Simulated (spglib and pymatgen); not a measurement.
Film: Sr3AsN, Pm-3m (No. 221), a = b = c = 5.0957 Å, α = β = γ = 90.00°.

Substrate: CaF2, Fm-3m (No. 225), a = b = c = 5.5160 Å, α = β = γ = 90.00°; face (111).

### Question
How well do low-index faces of Sr3AsN match CaF2 (111)? Give a small common cell within about 3 % in length and 1 % in angle.

### Answer
Several could match; the one computed here: lattice matching after Zur and McGill, cells up to 250 Å², about 3 % in length and 1 % in angle, strain as put on the film; geometry alone, chemistry at the interface ignored.

```csv
film face,film meshes,substrate meshes,area (Å²),side 1 (Å),side 2 (Å),angle (°),strain 1 (%),strain 2 (%)
(001),none,–,–,–,–,–,–,–
(110),none,–,–,–,–,–,–,–
(111),4,13,171.3,14.06,14.06,60.0,-2.4,-2.4
(211),none,–,–,–,–,–,–,–
```

CaF2: The structure is the DFT-relaxed one (GGA, GGA+U or r2SCAN) of Materials Project entry mp-2741.

Coordinates from mp-1013555 of the Materials Project (computed, not measured). Worked out with spglib and pymatgen to 0.01 Å.
